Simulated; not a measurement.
SrAg$_{5}$:
```
CELL_PARAMETERS angstrom
      5.75416     0.00000     0.00000
     -2.87708     4.98325     0.00000
      0.00000     0.00000     4.66953
ATOMIC_POSITIONS crystal
  Sr 0.00000 0.00000 0.00000
  Ag 0.66667 0.33333 0.00000
  Ag 0.33333 0.66667 0.00000
  Ag 0.50000 0.00000 0.50000
  Ag 0.50000 0.50000 0.50000
  Ag 0.00000 0.50000 0.50000
```

Relaxed with PBE. Special points in fractions of this cell's reciprocal vectors: Γ (0.000, 0.000, 0.000); M (0.500, 0.000, 0.000); K (0.333, 0.333, 0.000); A (0.000, 0.000, 0.500); L (0.500, 0.000, 0.500); H (0.333, 0.333, 0.500).

List the band energies nearest the Fermi level at these points for plane-wave PAW PBE.

In eV from the Fermi level; about four levels below and three above (degenerate sets whole), none deeper than 8.9 eV; points with the same levels are listed once.

```
k                    below                above
-  -----------------------  -------------------
Γ  -3.00 -3.00 -2.95 -0.38       0.42 0.42 0.68
M  -3.66 -3.00 -0.40 -0.18       1.55 2.36 2.83
K  -3.37 -3.37 -3.00 -2.37       1.76 2.28 2.28
A  -3.43 -3.01 -3.01 -2.95       0.30 0.30 0.34
L  -3.01 -2.09 -2.00 -1.49       1.14 1.15 1.22
H  -1.51 -1.51 -0.11 -0.03  3.53 3.53 3.54 3.54
```

Space group P6/mmm. The workflow started from a Materials Project entry (that database holds measured and hypothetical structures alike); the Crystallography Open Database files this formula in space group No. 191, but the cells were not matched. Whether it is the stable phase at ambient conditions was not checked. Symmetry was held in the PBE relaxation; of distortions, only those at the zone centre were tested. No spin polarisation was allowed. Scalar-relativistic: spin–orbit coupling is off unless named, which matters more the heavier the elements.

Potentials: the later of the program's two PAW sets.
